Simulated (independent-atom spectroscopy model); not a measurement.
**X-ray reflectivity of PbS / SrTiO₃**

Simulated: specular X-ray reflectivity by Parratt recursion with Névot-Croce roughness and Henke factors; no beam divergence or background; θ is the grazing angle of incidence, not 2θ. Photon energy 8047.8 eV; layers from the top.

| layer | density (g/cm³) | thickness (nm) | roughness of its top (nm) |
| --- | --- | --- | --- |
| PbS | 7.28 | 6.13 | 0.44 |
| SrTiO₃ | 5.12 | substrate | 0.86 |

(θ (°), log₁₀ R): (0.100, -0.03), (0.150, -0.04), (0.200, -0.06), (0.250, -0.09), (0.300, -0.17), (0.350, -0.64), (0.400, -0.94), (0.450, -1.20), (0.500, -1.44), (0.550, -1.68), (0.600, -1.93), (0.650, -2.17), (0.700, -2.41), (0.750, -2.62), (0.800, -2.79), (0.850, -2.91), (0.900, -3.00), (0.950, -3.06), (1.000, -3.12), (1.050, -3.19), (1.100, -3.27), (1.150, -3.37), (1.200, -3.47), (1.250, -3.59), (1.300, -3.71), (1.350, -3.83), (1.400, -3.95), (1.450, -4.05), (1.500, -4.14), (1.550, -4.22), (1.600, -4.28), (1.650, -4.35), (1.700, -4.41), (1.750, -4.48), (1.800, -4.55), (1.850, -4.63), (1.900, -4.72), (1.950, -4.80), (2.000, -4.89), (2.050, -4.97)

The reflectivity stays below one half from 0.35° on. Away from its ends the grid shows no minima deeper than 0.02 in log₁₀ R, and log₁₀ R is -5.0 at 2.05°.
